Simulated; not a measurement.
CaZn₂As₂:
```
CaZn2As2
1.0
    4.11954     0.00000     0.00000
   -2.05977     3.56762     0.00000
    0.00000     0.00000     6.90570
Ca Zn As
1 2 2
Cartesian
  0.00000   0.00000   0.00000
  0.00000   2.37842   4.35621
  2.05977   1.18921   2.54948
  0.00000   2.37842   1.77693
  2.05977   1.18921   5.12877
```

Relaxed with PBEsol. Special points in fractions of this cell's reciprocal vectors: Γ (0.000, 0.000, 0.000); M (0.500, 0.000, 0.000); K (0.333, 0.333, 0.000); A (0.000, 0.000, 0.500); L (0.500, 0.000, 0.500); H (0.333, 0.333, 0.500).

Q: List the band energies nearest the valence-band maximum at these points for plane-wave PAW PBEsol.

A: In eV from the valence-band maximum; about four levels below and three above (degenerate sets whole), none deeper than 8.9 eV; points with the same levels are listed once.

| k | below | above |
|---|---|---|
| Γ | -1.47 -1.47 -0.08 0.00 0.00 | 0.45 1.02 2.03 |
| M | -3.38 -2.59 -2.45 -1.56 | 0.59 2.59 2.67 |
| K | -4.58 -2.71 -2.71 -2.45 | 2.57 2.98 2.98 |
| A | -0.89 -0.89 -0.89 -0.89 | 0.55 1.71 2.53 2.53 |
| L | -2.83 -2.73 -1.33 -1.31 | 1.00 1.46 1.98 |
| H | -4.17 -3.15 -1.98 -1.98 | 1.79 1.79 3.60 |

Space group P-3m1. The first step of the workflow began from a Materials Project structure, measured or hypothetical; the Crystallography Open Database files this formula in space group No. 164, but the cells were not matched. Whether it is the stable phase at ambient conditions was not checked. The cell was relaxed with PBEsol under the symmetry of its start; its stability against distortions is not shown here. Scalar-relativistic: spin–orbit coupling is off unless named, which matters more the heavier the elements.

Potentials: the later of the program's two PAW sets.
